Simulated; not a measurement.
A run. Input:

Input:
```yaml
crystal:
  lattice:
    - [3.6082962011, 0.0, 0.0]
    - [-1.8041481006, 3.1248761746, 0.0]
    - [0.0, 0.0, 5.5828969366]
  atoms:
    - { symbol: Y, position: [0.3333333333, 0.6666666667, 0.75] }
    - { symbol: Y, position: [0.6666666667, 0.3333333333, 0.25] }
kpoints:
  mp_grid: { grid: [13, 13, 8] }
basis: { xc_grid: 2 }
hamiltonian:
  xc: pbe
  dispersion: d3bj
  pseudopotentials: { paw: { folder: ./paw }, kind: paw }
scf:
  occupations: { method: gaussian, width: 0.1 }
relax:
  f_tol: 0.01
  max_steps: 60
  cell: { stress_tol: 0.008 }
output: { eigenvalues: true }
```

Output (shortened):

```
Pseudopotential: Y, paw, valence charge 11
Functional definition: PBE
Crystal: 2 atoms, lattice volume = 62.950 Å³
Basis set: ecut = 420 eV, 1207 PW (Γ), exchange–correlation on 50×50×80 points (8 copies of the dense FFT grid, shifted against one another)
Bands: 15, of which v1, the nominal top of the filled ones, is band 11 counted from 1 (10 counted from 0)
Symmetry: 24 space group operations
Space group: P63/mmc (ITA 194), of the structure as read, at distance tolerance 4.0e-5 Å
k-points: 105 of 1352
SCF iter   1: F=—  HF=-7698.123812 eV  |F-HF|=—  |Δ(HF+E_count)|=         —  Δρ=1.38e-2  dr2=1.78e-1  ethr=3.10e-3  ⟨swp⟩=4.4  Hψ=6903  notcnv=0
preconditioner: auto → Kerker (q_TF=auto, 2.290 Å⁻¹)
SCF iter   2: F=—  HF=-7698.094738 eV  |F-HF|=—  |Δ(HF+E_count)|=   2.91e-2  Δρ=8.82e-3  dr2=7.26e-2  ethr=8.10e-4  ⟨swp⟩=1.7  Hψ=2554  notcnv=0  defer=15
SCF iter   3: F=—  HF=-7698.077582 eV  |F-HF|=—  |Δ(HF+E_count)|=   1.72e-2  Δρ=1.46e-3  dr2=1.30e-3  ethr=3.30e-4  ⟨swp⟩=2.9  Hψ=3063  notcnv=0  defer=15
SCF iter   4: F=—  HF=-7698.077618 eV  |F-HF|=—  |Δ(HF+E_count)|=   3.62e-5  Δρ=2.06e-4  dr2=2.36e-5  ethr=5.90e-6  ⟨swp⟩=1.9  Hψ=2214  notcnv=0  defer=15
SCF iter   5: F=—  HF=-7698.077617 eV  |F-HF|=—  |Δ(HF+E_count)|=   1.30e-6  Δρ=5.01e-5  dr2=1.16e-6  ethr=1.07e-7  ⟨swp⟩=2.0  Hψ=2713  notcnv=0  defer=15
SCF iter   6: F=-7698.077617 eV  HF=-7698.077617 eV  |F-HF|=1.26e-8  |Δ(HF+E_count)|=   3.69e-7  Δρ=9.28e-6  dr2=4.64e-8  ethr=4.55e-10  ⟨swp⟩=5.5  Hψ=7118  notcnv=0
SCF 1 converged in 6 iterations: F = -7698.077617 eV  dr2 = 4.64e-8
relax step   1: F+E_penalty+E_count = -7698.07761717 eV  Δ(F+E_penalty+E_count) = +0.000e0 eV  max|allowed force component| = 3.701e-17 eV/Å  Δτ_max = 0.0000 Å  P = +0.020 GPa  Ω = 62.950 Å³  (6 SCF iters, dr2 threshold 1.00e-7 eV, accepted)
Crystal: 2 atoms, lattice volume = 62.981 Å³
Basis set: ecut = 420 eV, 1219 PW (Γ), exchange–correlation on 50×50×80 points (8 copies of the dense FFT grid, shifted against one another)
iter 1 solved again at ethr=2.65e-8 eV; its pass at ethr=3.10e-3 eV (dr2=5.84e-6 eV) is discarded
SCF iter   1: F=—  HF=-7698.077658 eV  |F-HF|=—  |Δ(HF+E_count)|=         —  Δρ=4.96e-5  dr2=9.52e-7  ethr=2.65e-8  ⟨swp⟩=3.1  Hψ=11131  notcnv=0
preconditioner: auto → Kerker (q_TF=auto, 2.290 Å⁻¹)
SCF iter   2: F=—  HF=-7698.077659 eV  |F-HF|=—  |Δ(HF+E_count)|=   1.24e-6  Δρ=3.08e-5  dr2=3.78e-7  ethr=4.33e-9  ⟨swp⟩=1.1  Hψ=1608  notcnv=0
SCF iter   3: F=-7698.077659 eV  HF=-7698.077659 eV  |F-HF|=9.77e-10  |Δ(HF+E_count)|=   9.22e-8  Δρ=2.82e-6  dr2=3.52e-9  ethr=1.56e-10  ⟨swp⟩=3.0  Hψ=5904  notcnv=0
SCF 2 converged in 3 iterations: F = -7698.077659 eV  dr2 = 3.52e-9
relax step   2: F+E_penalty+E_count = -7698.07765929 eV  Δ(F+E_penalty+E_count) = -4.212e-5 eV  max|allowed force component| = 1.365e-16 eV/Å  Δτ_max = 0.0000 Å  P = -0.003 GPa  Ω = 62.981 Å³  energy of the carried Pulay correction = -9.454e-7 eV  (3 SCF …
Crystal: 2 atoms, lattice volume = 62.972 Å³
iter 1 solved again at ethr=1.94e-9 eV; its pass at ethr=3.10e-3 eV (dr2=4.27e-7 eV) is discarded
SCF iter   1: F=—  HF=-7698.077660 eV  |F-HF|=—  |Δ(HF+E_count)|=         —  Δρ=1.22e-5  dr2=6.80e-8  ethr=1.94e-9  ⟨swp⟩=3.1  Hψ=11167  notcnv=0
preconditioner: auto → Kerker (q_TF=auto, 2.290 Å⁻¹)
SCF iter   2: F=—  HF=-7698.077661 eV  |F-HF|=—  |Δ(HF+E_count)|=   1.09e-6  Δρ=7.77e-6  dr2=2.88e-8  ethr=3.09e-10  ⟨swp⟩=1.1  Hψ=1595  notcnv=0
SCF iter   3: F=-7698.077661 eV  HF=-7698.077661 eV  |F-HF|=1.82e-12  |Δ(HF+E_count)|=   6.32e-9  Δρ=6.96e-7  dr2=2.54e-10  ethr=2.96e-12  ⟨swp⟩=3.3  Hψ=6198  notcnv=0
SCF 3 converged in 3 iterations: F = -7698.077661 eV  dr2 = 2.54e-10
relax step   3: F+E_penalty+E_count = -7698.07766143 eV  Δ(F+E_penalty+E_count) = -2.139e-6 eV  max|allowed force component| = 5.782e-17 eV/Å  Δτ_max = 0.0000 Å  P = +0.002 GPa  Ω = 62.972 Å³  energy of the carried Pulay correction = -6.048e-7 eV  (3 SCF …
Crystal: 2 atoms, lattice volume = 62.972 Å³
iter 1 solved again at ethr=2.07e-7 eV; its pass at ethr=3.10e-3 eV (dr2=4.55e-5 eV) is discarded
SCF iter   1: F=—  HF=-7698.077662 eV  |F-HF|=—  |Δ(HF+E_count)|=         —  Δρ=3.14e-6  dr2=4.93e-10  ethr=2.07e-7  ⟨swp⟩=3.2  Hψ=11786  notcnv=0
preconditioner: auto → Kerker (q_TF=auto, 2.290 Å⁻¹)
SCF iter   2: F=—  HF=-7698.077662 eV  |F-HF|=—  |Δ(HF+E_count)|=   5.55e-7  Δρ=1.60e-6  dr2=1.49e-10  ethr=2.24e-12  ⟨swp⟩=3.0  Hψ=3409  notcnv=0
SCF iter   3: F=—  HF=-7698.077662 eV  |F-HF|=—  |Δ(HF+E_count)|=   5.88e-9  Δρ=2.31e-7  dr2=1.68e-11  ethr=6.76e-13 (applied; sched 1.00e-12)  ⟨swp⟩=2.4  Hψ=2579  notcnv=0
SCF iter   4: F=—  HF=-7698.077662 eV  |F-HF|=—  |Δ(HF+E_count)|=  5.37e-11  Δρ=1.24e-7  dr2=3.24e-12  ethr=7.62e-14 (applied; sched 1.00e-12)  ⟨swp⟩=1.0  Hψ=1576  notcnv=0
SCF iter   5: F=-7698.077662 eV  HF=-7698.077662 eV  |F-HF|=5.46e-12  |Δ(HF+E_count)|=  1.73e-11  Δρ=1.21e-8  dr2=5.03e-14  ethr=1.00e-12  ⟨swp⟩=2.5  Hψ=5799  notcnv=0
SCF 4 converged in 5 iterations: F = -7698.077662 eV  dr2 = 5.03e-14
relax step   4: F+E_penalty+E_count = -7698.07766233 eV  Δ(F+E_penalty+E_count) = -8.995e-7 eV  max|allowed force component| = 6.245e-17 eV/Å  Δτ_max = 0.0000 Å  P = +0.002 GPa  Ω = 62.972 Å³  stress off target by 2.68e-3 GPa  SCF on the basis re-selected at …
basis re-selected at this cell: Δ(F+E_penalty+E_count) = -8.995e-7 eV, ΔP =  0.000 GPa vs the last step
the relaxation is at rest under the 24 symmetry operations that the run kept from its start: a minimum is not shown …
SCF converged after 5 iterations
Stability not checked: this state was not tested for a lower state beside it, because too few of the mixer's solves of this state at the end of the SCF gave a …
Free energy (F): -7698.077662 eV
Harris-Foulkes:  -7698.077662 eV  (|F-HF|=5.46e-12)
Internal energy: -7698.060967 eV  (E = F + TS)
E sigma→0 (E₀):  -7698.069315 eV
Entropy (-TS):   -0.016696 eV (-8.348 meV/atom)
Fermi energy:    9.853317 eV
--- Per-component energies (eV) ---
  E_band       = -230.556302
  E_kinetic    = 631.954073
  E_local      = -1174.087939  (includes V_loc(G=0)·N_el)
  E_nonlocal   = 54.087852
  E_hartree    = 372.422184
  E_xc         = -357.301286
  E_vxc        = -411.025831  (∫ρ·V_xc dr)
  E_paw        = -5631.406024  (= ΣΔE_a)
  E_vpaw       = -76.328875  (= ΣTr[D̂ρ^β])
  E_aug_tail   = 0.000046  (compensation charges beyond the density's cutoff)
  E_ewald      = -1593.029924
  E_disp       = -0.699950  (pairwise vdW)
  E_smearing   = -0.016696  (= −TS)
  E_closure    =  0.000000  (closes the sum)
  Σ components = -7698.077662   (vs F -7698.077662, Δ=0.00e0)
  [band-id]    e_kinetic+e_local+e_nonlocal+2·e_hartree+e_vxc+e_vpaw+e_augmentation_tail = -230.556304   (vs E_band -230.556302, Δ=-2.37e-6)
--- Forces (eV/Å), atoms counted from 1 ---
  atom   1  Y      0.00000000     0.00000000     0.00000000
  atom   2  Y      0.00000000     0.00000000     0.00000000
  max |Σ_I F_I| component: 4.63e-18 eV/Å
--- Stress (GPa, compression-positive) ---
        0.002676       0.000000       0.000000
        0.000000       0.002676       0.000000
        0.000000       0.000000       0.001809
  P = ⅓ Tr σ = 0.0024 GPa (0.024 kbar)
--- Band table (eV; the first three rows and the last of 105) ---
  k-point 0: bands = ["-32.6873", "-32.5946", "-13.0389", "-12.4905", "-12.4905", "-12.3826", "-12.3826", "-12.3366", "5.1559", "7.9695", "10.9557", "11.6305", "11.6305", "12.0520", "12.2938"]
  k-point 1: bands = ["-32.6838", "-32.5982", "-13.0138", "-12.4865", "-12.4865", "-12.3867", "-12.3867", "-12.3652", "5.2647", "7.9105", "10.8375", "11.5605", "11.5605", "11.9437", "12.1932"]
  k-point 2: bands = ["-32.6738", "-32.6083", "-12.9416", "-12.4749", "-12.4749", "-12.4456", "-12.3985", "-12.3985", "5.5796", "7.6859", "10.6485", "11.4625", "11.4625", "11.6494", "11.9618"]
  k-point 104: bands = ["-32.5958", "-32.5958", "-12.8988", "-12.8988", "-12.7125", "-12.7125", "-12.4532", "-12.4532", "9.1939", "9.1939", "9.7327", "9.7327", "10.3225", "10.3225", "12.6850"]
--- Relaxed structure (3 steps of the walk, 3 accepted, 1 SCFs on fresh bases) ---
  F+E_penalty+E_count = -7698.07766233 eV   max|allowed force component| = 6.245e-17 eV/Å   (the final SCF, on the basis selected at the relaxed cell)
  cell:  # Å, volume = 62.9721 Å³
    - [3.6059841033683293, 2.884901320664643e-11, 0.0]
    - [-1.8029920517091487, 3.1228738391454, 0.0]
    - [0.0, 0.0, 5.592032414542175]
  atoms:
    - { symbol: Y, position: [0.3333333333333333, 0.6666666666666665, 0.7499999999999999] }
    - { symbol: Y, position: [0.6666666666666666, 0.33333333333333326, 0.25] }
```

Cost: very roughly 17 core-seconds on shared cores.

Space group P6_3/mmc (hcp (Mg type)). Symmetry was held in the PBE+D3(BJ) relaxation. The run is not spin-polarised. The pairwise dispersion correction was not fitted to metals. Spin–orbit coupling is left out wherever it is not named.

Potentials: the earlier of the program's two PAW sets.

The program is a plane-wave DFT code.
